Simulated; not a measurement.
Polymorphs of ZrTa, each relaxed with the unnamed program at the PBEsol level (PAW):

A: Cmcm
a = 2.911 Å, b = 11.297 Å, c = 4.861 Å, α = β = γ = 90.00°

| atom | site | symmetry | x | y | z |
|---|---|---|---|---|---|
| Zr | 4c | m2m | 0.0000 | 0.3211 | 0.2500 |
| Ta | 4c | m2m | 0.0000 | 0.0644 | 0.2500 |

B: CsCl type (Pm-3m)
a = b = c = 3.3966 Å, α = β = γ = 90.00°

| atom | site | symmetry | x | y | z |
|---|---|---|---|---|---|
| Ta | 1a | m-3m | 0.0000 | 0.0000 | 0.0000 |
| Zr | 1b | m-3m | 0.5000 | 0.5000 | 0.5000 |

Order them by energy per atom at 0 K (lowest first) at the level PBEsol.

A (+0 meV/atom), B (+5 meV/atom)

Typed or built starts, not in the databases checked: A; B. All cells were relaxed under the symmetry of their starts (and spin orders); stability against distortions was not tested throughout. Rows with no word on spin ran without spin polarisation. Scalar-relativistic: spin–orbit coupling is off unless named, which matters more the heavier the elements.

Energies hold the estimated change up to a 700 eV cutoff; steps of a few meV lie near the error of the meshes.

Potentials: the earlier of the program's two PAW sets. The files were generated under PBE; for other functionals the program regenerates the frozen cores, and for LDA and PBEsol the local potential too.
